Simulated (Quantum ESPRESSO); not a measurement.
```
Al2BaO4
1.0
    5.22700     0.00000     0.00000
   -2.61350     4.52671     0.00000
    0.00000     0.00000     8.80200
Ba Al O
2 4 8
Cartesian
  0.00000   0.00000   2.20050
  0.00000   0.00000   6.60150
  0.00000   3.01781   0.46068
  2.61350   1.50890   4.86168
  0.00000   3.01781   3.94032
  2.61350   1.50890   8.34132
  0.00000   3.01781   2.20050
  2.61350   1.50890   6.60150
  1.82856   0.00000   0.00000
  0.91428   1.58358   4.40100
 -0.91428   1.58358   0.00000
  3.39844   0.00000   4.40100
  1.69922   2.94314   0.00000
 -1.69922   2.94314   4.40100
```
The cell was made here from an entry of the Crystallography Open Database (unchecked): atoms relaxed with PBE in the measured cell (PBE without dispersion, pw.x of a modified build of Quantum ESPRESSO, symmetry kept).  Stability against distortions was not tested.

A lattice sum over point charges, one formal value an element (Ba +2, Al +3, O -2), with no Sternheimer factor, costs far less than a self-consistent run. Taken along the main axis of each site's self-consistent tensor, it gives:

```json
[
 {"site": "Ba (atoms 1, 2)", "V along that axis, point charges (a.u.)": "-0.022"},
 {"site": "Al (atoms 3, 4, 5, 6)", "V along that axis, point charges (a.u.)": "0.011"},
 {"site": "O1 (atoms 7, 8)", "V along that axis, point charges (a.u.)": "0.252"},
 {"site": "O2 (atoms 9, 10, 11, 12, 13, 14)", "V along that axis, point charges (a.u.)": "0.157"}
]
```

Question: How do the values of PBE PAW (JTH datasets; density from pw.x of Quantum ESPRESSO, gradients reconstructed from it by a script) compare?

Answer: 
```json
[
 {"site": "Ba", "Vzz, PAW (a.u.)": "-1.431", "PAW over point charges": "64"},
 {"site": "Al", "Vzz, PAW (a.u.)": "0.063", "PAW over point charges": "5.5"},
 {"site": "O1", "Vzz, PAW (a.u.)": "0.236", "PAW over point charges": "0.9"},
 {"site": "O2", "Vzz, PAW (a.u.)": "0.300", "PAW over point charges": "1.9"}
]
```
  Cores are frozen. Against all-electron runs on small test molecules, this scheme's |Vzz| missed by −7 % on Al, −2 to +6 % on O. Ba had no test against all-electron runs. Spin–orbit coupling is left out, a limit on Ba.
